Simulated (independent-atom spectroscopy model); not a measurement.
## X-ray fluorescence of LiMn₂O₂F₃

Material: LiMn₂O₂F₃, density 3.457 g/cm³ (from a DFT-relaxed cell). Calculated with the Sherman equation for a thick sample under monochromatic light: primary fluorescence only, ideal detector. Only a fixed set of main lines is modelled (Kα, Kβ; from Sc Lℓ, Lη, Lα, Lβ1-4,6,15, Lγ1-3; from Gd Mα and Mβ, which are rough), and Siegbahn partners within 80 eV are merged at their weighted mean. Lines under 1 keV or 0.3 % are left out.

Input settings:

```yaml
task: "xrf"
elements: ["Li", "Mn", "O", "F"]
counts: [1, 2, 2, 3]
density: 3.457   # g/cm^3
photon_energy: 8.048   # keV
incidence_angle: 45   # deg
take_off_angle: 45   # deg
```

Conditions: 8.048 keV photons, incidence 45°, take-off 45° from the surface.

```tsv
energy (keV)	assignment	relative intensity	depth (μm)
5.895	Mn Kα1,2	100.0	9.9
6.490	Mn Kβ1,3	14.3	11
```

The depth is the 1/e sampling depth of each line in this geometry.

No peak is listed for Li, O, F: its lines are not excited, lie outside the range or fall under the cut.
